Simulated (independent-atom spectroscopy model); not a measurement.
CeIn₅Ir: photoelectron survey

Material: CeIn₅Ir, density 9.049 g/cm³ (from a DFT-relaxed cell). Peak areas are calculated for a homogeneous solid (computed cross sections, dipole angular factors, TPP-2M paths, tabulated binding energies of the elements, no chemical shifts). The TPP-2M gap parameter is set to 0, which shortens the paths if the solid is an insulator. Listed are full shells bound by more than 14 eV, with kinetic energy above 150 eV and area above 1 % of the strongest (a doublet is listed only if both partners pass the cuts on binding and kinetic energy, and then whole if its stronger partner passes 1 %); Auger lines and the 2s levels of N, O and F are left out, and shallow levels are bands in real solids.

Conditions: photon energy 1486.7 eV, 60° between source and analyser.

Peaks as binding energy (eV) (assignment, relative intensity): 16.9 (In 4d5/2, 13.3), 17.7 (In 4d3/2, 9.3), 48.0 (Ir 5p3/2, 2.0), 60.8 (Ir 4f7/2, 14.7), 63.0 (Ir 5p1/2, 0.85), 63.8 (Ir 4f5/2, 11.6), 73.5 (In 4p, 24.2), 109.0 (Ce 4d, 13.3), 122.9 (In 4s, 7.3), 206.5 (Ce 4p3/2, 5.6), 223.2 (Ce 4p1/2, 2.7), 291.0 (Ce 4s, 2.2), 296.3 (Ir 4d5/2, 18.4), 311.9 (Ir 4d3/2, 12.5), 443.9 (In 3d5/2, 100.0), 451.4 (In 3d3/2, 68.8), 495.8 (Ir 4p3/2, 8.4), 577.8 (Ir 4p1/2, 3.0), 665.3 (In 3p3/2, 59.1), 691.1 (Ir 4s, 2.5), 703.2 (In 3p1/2, 28.1), 827.2 (In 3s, 18.6), 883.8 (Ce 3d5/2, 30.2), 902.4 (Ce 3d3/2, 20.4), 1187.0 (Ce 3p3/2, 8.2), 1274.0 (Ce 3p1/2, 3.0).

Task: How do the shares of the listed intensity compare with the atomic fractions?

Result: In: 67.3 % of the intensity, 71.4 % of the atoms; Ce: 17.5 % of the intensity, 14.3 % of the atoms; Ir: 15.1 % of the intensity, 14.3 % of the atoms. Subshell cross sections and mean free paths differ from peak to peak.
